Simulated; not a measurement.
## Energy landscape near a TaRe structure

Theory: DFT PBEsol, scalar-relativistic, plane waves, PAW.

Plane waves to 420 eV, a k mesh through Γ of 16×16×10 on the computed 2-atom cell and Gaussian smearing (0.10 eV); no spin polarisation.

Reference cell:

```
CELL_PARAMETERS angstrom
1.59633 -2.28932 0.00000
1.59633 2.28932 0.00000
0.00000 0.00000 4.44409
ATOMIC_POSITIONS crystal
Ta 0.50000 0.50000 0.50000
Re 0.00000 0.00000 0.00000
```

Each variant moves atoms of this cell by the vectors given, if any (Å), and then applies a symmetric strain (tensor components, Cartesian axes). The reference cell isn't relaxed at this level. Energies are per atom at zero smearing, counted from the lowest variant. Pressure is positive in compression.

1. strain (xx yy zz yz xz xy, %) -0.77 2.51 1.95 0.00 0.00 0.00
2. strain (xx yy zz yz xz xy, %) 4.49 5.42 3.45 0.00 0.00 0.00; moves: Ta1 (-0.150, 0.000, 0.000); Re2 (0.150, 0.000, 0.000)
3. strain (xx yy zz yz xz xy, %) 1.15 1.75 -0.05 0.00 0.00 0.00; moves: Ta1 (0.000, 0.000, -0.250); Re2 (0.000, 0.000, 0.250)

Order the variants by energy, lowest first.

1 (0.0 meV/atom), 2 (342.7 meV/atom), 3 (758.7 meV/atom).

Order them by pressure, highest first.

3 (21.44 GPa), 1 (-14.84 GPa), 2 (-28.21 GPa).

Spin–orbit coupling is left out, which can shift energies with elements as heavy as these.

Timing: 3 timed runs behind this (PBEsol single point; inputs of 2 atoms) took 17 to 27 s of wall time each, on one thread (processor not recorded). Launch command: `dft run input.yaml --threads 1 --pin off --max-ram 1331MiB --backend cpu --events-out ev --progress --plain --runs-dir out`. The program was a development build.
